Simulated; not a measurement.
An input:

Input:
```yaml
crystal:
  lattice:
    - [0.0, 1.9551821479, 1.9551821479]
    - [1.9551821479, 0.0, 1.9551821479]
    - [1.9551821479, 1.9551821479, 0.0]
  atoms:
    - { symbol: Pd, position: [0.0, 0.0, 0.0] }
kpoints:
  mp_grid: { grid: [18, 18, 18] }
  band_path:
    path:
      - [[0.0, 0.0, 0.0], [0.5, 0.0, 0.5], [0.625, 0.25, 0.625]]  # Γ-X-U
      - [[0.375, 0.375, 0.75], [0.0, 0.0, 0.0], [0.5, 0.5, 0.5], [0.5, 0.25, 0.75], [0.5, 0.0, 0.5]]  # K-Γ-L-W-X
    npoints: 18
hamiltonian:
  xc: r2scan
  pseudopotentials: { paw: { folder: ./paw }, kind: paw }
scf:
  n_extra_bands: 8
  convergence: { dr2_threshold: 0.0000000001 }
  occupations: { method: gaussian, width: 0.1 }
checkpoint: { write: metal.run }
output:
  forces: true
  stress: true
  eigenvalues: true
  cutoff_correction: 700 eV
  dos:
    e_range: [-15.0, 12.0]
    de: 0.05
    nscf_kmesh: { grid: [27, 27, 27] }
    projected: { site_lists: { cell: [Pd] } }
```

Problem. How many symmetry operations and irreducible k-points will the run report?

Solution. 48 operations, 195 of 5832 k-points.

Problem. With a cutoff of 500 eV, how many plane waves at Γ?

Solution. 339.

It took around 17 core-seconds (rough) on shared server cores.

Space group Fm-3m (fcc (Cu type)). The cell was relaxed with r²SCAN under the symmetry of its start. No spin polarisation was allowed.

Potentials: the earlier of the program's two PAW sets. The files were generated under PBE; for other functionals the program regenerates the frozen cores, and for LDA and PBEsol the local potential too.

The program is a plane-wave DFT code.
